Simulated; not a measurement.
Total density of states per atom from the unnamed program at the r²SCAN level (PAW), in 0.25 eV bins, energy from the valence-band maximum:

```tsv
E (eV)	states/eV/atom
-7.88	0.00
-7.63	0.00
-7.38	0.00
-7.13	0.00
-6.88	0.00
-6.63	0.00
-6.38	0.00
-6.13	0.00
-5.88	1.05
-5.63	4.66
-5.38	0.00
-5.13	0.00
-4.88	0.00
-4.63	0.00
-4.38	0.05
-4.13	0.17
-3.88	0.89
-3.63	0.03
-3.38	0.00
-3.13	0.00
-2.88	0.00
-2.63	0.15
-2.38	0.71
-2.13	0.77
-1.88	1.06
-1.63	1.35
-1.38	2.31
-1.13	1.28
-0.88	1.62
-0.63	1.64
-0.38	2.94
-0.13	2.17
0.12	0.00
0.37	0.00
0.62	0.00
0.87	0.00
1.12	0.01
1.37	0.02
1.62	0.06
1.87	1.56
2.12	1.55
2.37	0.50
2.62	0.69
2.87	1.02
3.12	0.61
3.37	2.95
3.62	1.64
3.87	0.55
4.12	1.02
4.37	2.45
4.62	1.28
4.87	0.67
5.12	0.54
5.37	0.64
```

### Question
Pick the material that matches.
(A) MnS, I-4m2 (Mn on 2a, S on 2c)
(B) NdIn, CsCl type
(C) LuHg, CsCl type
(D) Nd2HgS4, spinel

### Answer
D, Nd2HgS4, spinel. Top 1 eV of the valence band: S 3p 50 %, Nd 4f 42 %. Bottom 1 eV of the conduction band: Nd 4f 59 %, Hg 6s 16 %, Nd 5d 15 %, S 3p 5 %. Projections are on Löwdin-orthogonalised atomic valence shells; empty p or d shells of many metals are not among them.

Space group Fd-3m (spinel). The start of the workflow was typed in or built on a structure type; neither database checked (COD, Materials Project) lists it. Whether it is the stable phase at ambient conditions was not checked. Symmetry was held in the r²SCAN relaxation; whether a distortion lowers the energy is not shown. The final state is ferromagnetic, chosen from 2 collinear starts compared on coarse meshes (ties went to the first, and starts can fall back to one state), not a proven ground state. The 4f shell is in the valence, and the state reached may lie above the lowest one. Other orbital occupations within this spin state were not tried. No Hubbard U is applied. Spin–orbit coupling is left out wherever it is not named.

Potentials: the later of the program's two PAW sets.
